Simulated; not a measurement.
GeMo (CsCl type), relaxed with r²SCAN (plane waves, PAW): a = 3.106 Å, b = 3.106 Å, c = 3.106 Å, α = 90.00°, β = 90.00°, γ = 90.00°.

```
Item                  Result
--------------------  ------
ΔH_f (eV/atom)          0.20
B₀ by P(V) fit (GPa)     200
K_Hill (GPa)             203
G_Hill (GPa)            62.3
Θ_D (K)                  351
```

The same phase is relaxed and computed with PBEsol in the same code. What are the cell and these values now?

a = b = c = 3.090 Å, α = β = γ = 90.00°.

- ΔH_f (eV/atom): 0.05
- B₀ by P(V) fit (GPa): 205
- K_Hill (GPa): 208
- G_Hill (GPa): 69.3
- Θ_D (K): 369

Constructed cells (a structure type filled with these elements, in neither database checked): GeMo, CsCl type. All cells were relaxed under the symmetry of their starts (and spin orders); stability against distortions was not tested throughout. Named crystals with no word on spin ran without spin polarisation. Spin–orbit coupling is left out wherever it is not named.

Potentials: the earlier of the program's two PAW sets. The files were generated under PBE; for other functionals the program regenerates the frozen cores, and for LDA and PBEsol the local potential too.

The program is a plane-wave DFT code.

Formation energies count from the lowest solids of the elements computed at the same level, not from gases.
